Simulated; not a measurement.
HgS (zinc blende)

```yaml
crystal:
  lattice:
    - [0.00000, 2.96417, 2.96417]
    - [2.96417, 0.00000, 2.96417]
    - [2.96417, 2.96417, 0.00000]
  atoms:
    - { symbol: S, position: [0.75000, 0.75000, 0.75000] }
    - { symbol: Hg, position: [0.00000, 0.00000, 0.00000] }
```

Scan: atom 2 (Hg, nearest neighbour S at 2.567 Å; its periodic images, 4.2 Å or more away, move with it) is displaced along Cartesian [111], direction (0.577, 0.577, 0.577) in Cartesian axes, by s. The other atoms stay.

All values below come from r2SCAN (plane waves to 500 eV, PAW, scalar-relativistic). k mesh 8×8×8 (Γ-centred), Fermi-Dirac smearing 0.05 eV. E stands for the smeared free energy. Compression counts positive. With partly filled bands, energies and forces of such displacements shift with the k mesh and the smearing. F∥ is the force on the atom along that direction. At this level the bands of HgS touch or barely overlap. HgS was relaxed with its symmetry unable to fall. Spin-orbit coupling is left out, though Hg is heavy. The zero of ΔE is the undisplaced structure.

| s (Å) | ΔE (eV/cell) | F∥ (eV/Å) | P (GPa) |
|---|---|---|---|
| -0.260 | 0.156 | 1.573 | 2.0 |
| -0.208 | 0.088 | 1.060 | 1.2 |
| -0.156 | 0.044 | 0.667 | 0.6 |
| -0.104 | 0.017 | 0.373 | 0.3 |
| -0.052 | 0.004 | 0.157 | 0.1 |
| 0.000 | 0.000 | 0.000 | 0.0 |
| 0.052 | 0.003 | -0.112 | 0.1 |
| 0.104 | 0.011 | -0.193 | 0.2 |
| 0.156 | 0.023 | -0.252 | 0.4 |
| 0.208 | 0.037 | -0.296 | 0.6 |
| 0.260 | 0.053 | -0.329 | 0.9 |

Read from the data:

```
Property                                                                                                                                          Result
--------------------------------------------------------  ----------------------------------------------------------------------------------------------
Energy at s = 0.260 Å                                                                                                                        53 meV/cell
Force along the line at s = -0.260 Å                                                                                                           1.57 eV/Å
Symmetry of the curve                                                                                not even: the negative side lies higher at ±0.260 Å
Shape of the curve                                                                        a single well with its minimum at or next to zero displacement
Force constant k = d²E/ds² at s = 0 (finite differences)                                                                                      2.54 eV/Å²
Harmonic estimate at the end of the scan                  ½ks² = 86 meV/cell against the computed 53 meV/cell, so the well is softer than harmonic there
Zone-centre optical wavenumber from k                                                                                                           158 cm⁻¹
```

(A displaced cell: forces are minus the slopes of the energy, force constants its curvatures, and phonons follow from these.)
